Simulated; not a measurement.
A starting guess for Li:

```
CELL_PARAMETERS angstrom
     -1.74500     1.74500     1.74500
      1.74500    -1.74500     1.74500
      1.74500     1.74500    -1.74500
ATOMIC_POSITIONS crystal
  Li 0.00000 0.00000 0.00000
```

**Question.** What pressure does the unnamed program at the LDA level (PAW) find here?

**Answer.** -1.4 GPa.

**Question.** Cell and atoms are relaxed under the start's symmetry. What changes?

**Answer.** The volume shrinks by 10.7 % and the energy changes by -11 meV/atom; space group Im-3m. Structure at the end of this first relaxation, on a 13×13×13 k-mesh:
```
CELL_PARAMETERS angstrom
     -1.68055     1.68055     1.68055
      1.68055    -1.68055     1.68055
      1.68055     1.68055    -1.68055
ATOMIC_POSITIONS crystal
  Li 0.00000 0.00000 0.00000
```

The cell was relaxed with LDA under the symmetry of its start.

Potentials: the later of the program's two PAW sets.
